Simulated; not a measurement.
Input:

FeCo (CsCl type)

```xyz
2
Lattice="2.8450 0.0000 0.0000 0.0000 2.8450 0.0000 0.0000 0.0000 2.8450" Properties=species:S:1:pos:R:3 pbc="T T T"
Fe     0.0000     0.0000     0.0000
Co     1.4225     1.4225     1.4225
```

In each cell atom 1 (Fe, nearest neighbour Co at 2.464 Å; its periodic images, 2.8 Å or more away, move with it) moves by s·(-0.577, -0.577, -0.577) (towards the nearest neighbour), the rest being held.

The numbers are results of PBE (plane waves to 420 eV, PAW, scalar-relativistic), not measurements. k mesh 13×13×13 (Γ-centred), Fermi-Dirac smearing 0.05 eV. Energies are smeared free energies. Left out: 4 of 11 points, with atoms too close for the PAW data. With partly filled bands, energies and forces of such displacements shift with the k mesh and the smearing. FeCo was relaxed with its symmetry unable to fall. Relaxed FeCo ends ferromagnetic. The PAW data are the program's earlier set. Other magnetic orders were not checked, so this need not be the ground state. The zero of ΔE is the undisplaced structure.

The scan covers s from -0.444 to 0.444 Å in 7 points.

Question: Is this a single well or a double well?

Answer: A single well with its minimum at or next to zero displacement.

Question: Is the energy the same for equal positive and negative displacements?

Answer: Even: the same for both signs. With its periodic images moving along, the atom's site symmetry in this cell is m-3m.

Question: What force acts on the atom along the line at s = -0.444 Å?

Answer: 4.55 eV/Å.

Question: What is the energy change at s = 0.444 Å?

Answer: 805 meV/cell.

Question: What is the force constant k = d²E/ds² of this move at s = 0?

Answer: 6.31 eV/Å².

(For displaced atoms, the force is minus the slope of the energy, and its curvature is a force constant, which sets phonon frequencies.)
